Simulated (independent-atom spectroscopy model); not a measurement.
Calculated thin-foil intensities (RBEB ionisation, xraylib yields and rates) for an ideal detector. Only a fixed set of main lines is modelled (Kα, Kβ; from Sc Lℓ, Lη, Lα, Lβ1-4,6,15, Lγ1-3; from Gd Mα and Mβ, which are rough), and Siegbahn partners within 80 eV are merged at their weighted mean. Lines under 0.5 % are left out. Conditions: 200 keV beam, spectrum up to 10 keV.

Task: Which composition gives this spectrum?

| energy (keV) | relative intensity |
| --- | --- |
| 0.348 | 3.3 |
| 0.353 | 1.6 |
| 0.396 | 3.6 |
| 0.400 | 1.8 |
| 0.468 | 1.0 |
| 0.884 | 5.6 |
| 0.907 | 2.0 |
| 1.012 | 100.0 |
| 1.035 | 38.9 |
| 1.107 | 5.2 |
| 4.089 | 34.7 |
| 4.460 | 4.5 |
| 8.631 | 93.6 |
| 9.572 | 12.8 |

In this model the signal per atom, relative to the largest, is 1.00 for the peak at 4.089, 0.960 for the peak at 1.012.

A. ScZn₁₂
B. ScZn₃
C. ScZn
D. ScZn₂

Result: B. Assignments: 0.348 Sc Lℓ, 0.353 Sc Lη, 0.396 Sc Lα1,2, 0.400 Sc Lβ1, 0.468 Sc Lβ3,4, 0.884 Zn Lℓ, 0.907 Zn Lη, 1.012 Zn Lα1,2, 1.035 Zn Lβ1, 1.107 Zn Lβ3,4, 4.089 Sc Kα1,2, 4.460 Sc Kβ1,3, 8.631 Zn Kα1,2, 9.572 Zn Kβ1,3. Intensity over signal per atom gives Sc 34.7/1.00 ≈ 35, Zn 100.0/0.960 ≈ 100, in the ratio 1 : 3.
